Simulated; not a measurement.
LaN:
```
CELL_PARAMETERS angstrom
     10.60544     0.00000     0.00000
      0.00000     3.75549     0.00000
      0.00000     0.00000     3.75394
ATOMIC_POSITIONS crystal
  La 0.12458 0.25000 0.25851
  La 0.37542 0.75000 0.75851
  La 0.87542 0.75000 0.74149
  La 0.62458 0.25000 0.24149
  N  0.87684 0.25000 0.26965
  N  0.62316 0.75000 0.76965
  N  0.12316 0.75000 0.73035
  N  0.37684 0.25000 0.23035
```

Relaxed with r²SCAN.

### Question
Give charges and volumes of the independent atoms from Bader basins, DFT-r²SCAN with PAW potentials.

### Answer


```json
[
 {"atom": "La1", "Bader charge (e)": "+1.81", "Bader volume (Å³)": "20.1"},
 {"atom": "N5", "Bader charge (e)": "-1.81", "Bader volume (Å³)": "17.3"}
]
```

Space group Pnma. The start of the workflow was typed in or built on a structure type; neither database checked (COD, Materials Project) lists it. COD files the formula under space group No. 225, so this cell is another polymorph or a model. Whether it is the stable phase at ambient conditions was not checked. The cell was relaxed with r²SCAN under the symmetry of its start; whether a distortion lowers the energy is not shown. Spin–orbit coupling is left out wherever it is not named.

Potentials: the later of the program's two PAW sets.
